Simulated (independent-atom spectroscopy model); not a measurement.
## X-ray reflectivity of AlAs / SiO₂

Calculated: specular X-ray reflectivity by Parratt recursion with Névot-Croce roughness and Henke factors; no beam divergence or background; θ is the grazing angle of incidence, not 2θ. Photon energy 8047.8 eV; layers from the top.

| layer | density (g/cm³) | thickness (nm) | roughness of its top (nm) |
| --- | --- | --- | --- |
| AlAs | 3.6 | 38.7 | 0.13 |
| SiO₂ | 2.2 | substrate | 0.31 |

(θ (°), log₁₀ R): (0.080, -0.01), (0.110, -0.01), (0.140, -0.02), (0.170, -0.02), (0.200, -0.03), (0.230, -0.05), (0.260, -0.17), (0.290, -0.99), (0.320, -0.99), (0.350, -1.70), (0.380, -1.40), (0.410, -1.80), (0.440, -2.15), (0.470, -1.88), (0.500, -2.17), (0.530, -2.61), (0.560, -2.29), (0.590, -2.38), (0.620, -2.89), (0.650, -2.74), (0.680, -2.60), (0.710, -2.92), (0.740, -3.22), (0.770, -2.90), (0.800, -2.95), (0.830, -3.40), (0.860, -3.32), (0.890, -3.11), (0.920, -3.32), (0.950, -3.72), (0.980, -3.42), (1.010, -3.35), (1.040, -3.69), (1.070, -3.86), (1.100, -3.55), (1.130, -3.60), (1.160, -4.01), (1.190, -3.93), (1.220, -3.70), (1.250, -3.87), (1.280, -4.24), (1.310, -3.99), (1.340, -3.87), (1.370, -4.13), (1.400, -4.38), (1.430, -4.07), (1.460, -4.05), (1.490, -4.39), (1.520, -4.44), (1.550, -4.17)

The reflectivity stays below one half from 0.29° on. Away from its ends the grid shows 12 minima deeper than 0.02 in log₁₀ R, and log₁₀ R is -4.2 at 1.55°. Above the critical angle this step would barely resolve the fastest fringes.
